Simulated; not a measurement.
HfSi₂ in space group Cmcm (No. 63; Si on 4c, Si on 4c, Hf on 4c) under volume change, the unnamed program at the r²SCAN level (PAW), shape and atoms relaxed at each volume.

```json
[
 {"V (Å³/atom)": "14.728", "E − E(relaxed) (meV/atom)": "[?]", "P (GPa)": "[?]"},
 {"V (Å³/atom)": "15.213", "E − E(relaxed) (meV/atom)": "[?]", "P (GPa)": "[?]"},
 {"V (Å³/atom)": "15.699", "E − E(relaxed) (meV/atom)": "6.4", "P (GPa)": "4.31"},
 {"V (Å³/atom)": "16.184", "E − E(relaxed) (meV/atom)": "0.0", "P (GPa)": "0.00"},
 {"V (Å³/atom)": "16.670", "E − E(relaxed) (meV/atom)": "5.8", "P (GPa)": "-3.73"},
 {"V (Å³/atom)": "17.155", "E − E(relaxed) (meV/atom)": "22.1", "P (GPa)": "-6.92"},
 {"V (Å³/atom)": "17.641", "E − E(relaxed) (meV/atom)": "47.2", "P (GPa)": "-9.63"}
]
```

Some entries are withheld; supply them.


- 15.213, E − E(relaxed) (meV/atom): 26.9
- 15.213, P (GPa): 9.32
- 14.728, E − E(relaxed) (meV/atom): 63.5
- 14.728, P (GPa): 15.00

What does a third-order Birch–Murnaghan fit give for V₀, B₀ and B′?

V₀ = 16.19 Å³/atom, B₀ = 133 GPa, B′ = 3.9.

Symmetry was held in the r²SCAN relaxation. The run is not spin-polarised. Spin–orbit coupling is left out wherever it is not named.

Potentials: the later of the program's two PAW sets.
